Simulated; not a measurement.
InSb:
```yaml
crystal:
  lattice:
    - [8.18240, 0.00000, 0.00000]
    - [0.00000, 8.18240, 0.00000]
    - [0.00000, 0.00000, 8.18240]
  atoms:
    - { symbol: In, position: [0.25000, 0.00000, 0.50000] }
    - { symbol: In, position: [0.50000, 0.25000, 0.00000] }
    - { symbol: In, position: [0.50000, 0.75000, 0.00000] }
    - { symbol: In, position: [0.75000, 0.00000, 0.50000] }
    - { symbol: In, position: [0.00000, 0.50000, 0.75000] }
    - { symbol: In, position: [0.00000, 0.50000, 0.25000] }
    - { symbol: Sb, position: [0.25000, 0.50000, 0.00000] }
    - { symbol: Sb, position: [0.00000, 0.25000, 0.50000] }
    - { symbol: Sb, position: [0.00000, 0.75000, 0.50000] }
    - { symbol: Sb, position: [0.75000, 0.50000, 0.00000] }
    - { symbol: Sb, position: [0.50000, 0.00000, 0.75000] }
    - { symbol: Sb, position: [0.50000, 0.00000, 0.25000] }
```

Relaxed with PBE. Special points in fractions of this cell's reciprocal vectors: Γ (0.000, 0.000, 0.000); X (0.000, 0.500, 0.000); M (0.500, 0.500, 0.000); R (0.500, 0.500, 0.500).

Q: List the band energies nearest the Fermi level at these points for the unnamed program at the PBE with spin–orbit coupling level (PAW).

A: In eV from the Fermi level; about four levels below and three above (degenerate sets whole), none deeper than 8.9 eV; points with the same levels are listed once.

```json
[
 {"k": "Γ", "below": "0.00 0.00 0.00 0.00", "above": "0.51 0.51 0.51 0.51"},
 {"k": "X", "below": "-0.39 -0.39 -0.39 -0.39", "above": "0.50 0.50 0.50 0.50"},
 {"k": "M", "below": "-0.82 -0.82 -0.47 -0.47", "above": "1.02 1.02 1.19 1.19"},
 {"k": "R", "below": "-1.36 -1.36 -1.36 -1.36 -1.36 -1.36 -1.36 -1.36", "above": "2.00 2.00 2.00 2.00 2.00 2.00 2.00 2.00"}
]
```

Space group Pm-3n. The start of the workflow was typed in or built on a structure type; neither database checked (COD, Materials Project) lists it. It is not the phase usual at ambient conditions (space group No. 216). Symmetry was held in the PBE relaxation; its stability against distortions is not shown here. The volume moved by 36 % from the start of the relaxation. A small band overlap can be real or an error of a semilocal functional. The Fermi level of a semimetal is unsure by some 0.05 eV on such meshes.

Potentials: the earlier of the program's two PAW sets.
